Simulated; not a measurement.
**Property card for ZrCl4**

ZrCl4:
```
ZrCl4
1.0
    6.14400     0.00000     0.00000
    0.00000     7.14678     0.00000
   -1.99563     0.00000     5.73803
Zr Cl
2 8
Direct
  0.00000   0.83105   0.75000
  0.00000   0.16895   0.25000
  0.73711   0.37300   0.00952
  0.26289   0.62700   0.99048
  0.26289   0.37300   0.49048
  0.73711   0.62700   0.50952
  0.23461   0.88939   0.49596
  0.76539   0.11061   0.50404
  0.76539   0.88939   0.00404
  0.23461   0.11061   0.99596
```

Space group P2/c (No. 13); conventional cell a = 6.1440 Å, b = 7.1468 Å, c = 6.0752 Å, α = 90.00°, β = 109.18°, γ = 90.00°.

Method: DFT-LDA with PAW potentials. Geometry: relaxed at this level of theory. Other levels are named where they apply.

**Cell and energy**

```
Quantity                                                      Result
-----------------------------------------------------  -------------
Volume per atom                                             25.20 Å³
Density                                                   3.07 g/cm³
Formation energy from the elements (no fitted shifts)  -1.77 eV/atom
```

**Electronic structure**

```
Property                                                                                                                        Value
----------------------------------------  -------------------------------------------------------------------------------------------
Band gap                                                                                                           3.34 eV (indirect)
Valence-band maximum                                                                                                             at Γ
Conduction-band minimum                   off the standard path, at k = (0.365, 0.000, -0.490) in fractions of the reciprocal vectors
Smallest direct gap on the standard path                                                                                      3.37 eV
Electron effective mass                                                                           1.4, 3.2, 5.1 mₑ (principal values)
Hole effective mass                                                                              0.93, 1.0, 7.7 mₑ (principal values)
```

**Mechanics**

```
Quantity                                                                                                                                                                                    Value
--------------------------------------------  ---------------------------------------------------------------------------------------------------------------------------------------------------
Bulk modulus (Birch–Murnaghan fit)                                                                                                                                                       14.4 GPa
Pressure derivative B′                                                                                                                                                                        9.7
Elastic constants (relaxed ions, GPa)         C11 = 23.6, C22 = 22.5, C33 = 39.2, C12 = 9.1, C13 = 8.3, C23 = 9.1, C44 = 9.5, C55 = 7.0, C66 = 7.0, C15 = 3.1, C25 = -1.9, C35 = -5.8, C46 = -2.2
Mechanical stability                                                                                                                                       stable (all eigenvalues of C positive)
Hill bulk and shear moduli                                                                                                                                                       15.0 and 7.7 GPa
Young's modulus                                                                                                                                                                          19.8 GPa
Poisson's ratio                                                                                                                                                                              0.28
Debye temperature from the elastic constants                                                                                                                                                179 K
```

**Dielectric response**

```
Item                                                                                Value
--------------------------------------------------------  -------------------------------
Electronic dielectric constant ε∞ (DFPT)                  3.55 (xx), 3.75 (yy), 4.04 (zz)
Static dielectric constant ε0 (ions relaxed, cell fixed)  4.83 (xx), 5.46 (yy), 9.82 (zz)
Born charges (a third of the trace)                         Zr +4.11, Cl -1.11 to -0.95 e
```

**Phonons**

```
Item                                                                       Value
--------------------------------------------------  ----------------------------
Highest zone-centre frequency (without LO–TO term)                     404 cm^-1
Zone-centre stability                                     no imaginary mode at Γ
Dynamical stability on the path                     stable (no imaginary branch)
Zero-point energy                                                  32.8 meV/atom
Vibrational entropy at 300 K                             36.5 J/(K·mol of atoms)
```

The first step of the workflow began from a Materials Project structure, measured or hypothetical; the Crystallography Open Database files this formula in space group No. 13, but the cells were not matched. Its standing as an ambient phase is unchecked. Symmetry was held in the LDA relaxation. No spin polarisation was allowed. A crystal of weakly bound chains computed without a dispersion correction: the cell and the soft elastic constants depend strongly on that. The references are the lowest solids computed at this level, not always the standard phases (solids in place of the gases). Scalar-relativistic: spin–orbit coupling is off unless named, which matters more the heavier the elements.

Potentials: the earlier of the program's two PAW sets. The files were generated under PBE; for other functionals the program regenerates the frozen cores, and for LDA and PBEsol the local potential too.
